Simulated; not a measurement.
An unreduced description of a crystal follows.

```yaml
crystal:
  lattice:
    - [6.23564, -5.43585, 0.90412]
    - [2.95822, -4.83832, 1.56973]
    - [-2.23106, -2.56196, -0.01583]
  atoms:
    - { symbol: Fe, position: [0.62040, 0.31861, 0.15531] }
    - { symbol: Fe, position: [0.37040, 0.31861, 0.15531] }
```

**Question.** Determine the space group and list the independent atoms.

**Answer.** Cubic, point group m-3m, Pearson symbol cF8, diamond structure; the primitive cell holds 2 atoms. Sites, in one of the equivalent choices of origin:

Space group Fd-3m, origin choice 1 (No. 227); a = b = c = 4.8045 Å, α = β = γ = 90.00°

```tsv
atom	site	symmetry	x	y	z
Fe	8a	-43m	0.0000	0.0000	0.0000
```

Cell and atoms are relaxed ones (PBEsol, not spin-polarised, no dispersion term). These elements were put into this structure type; it need not be a real phase. Worked out with spglib and pymatgen to 0.01 Å.
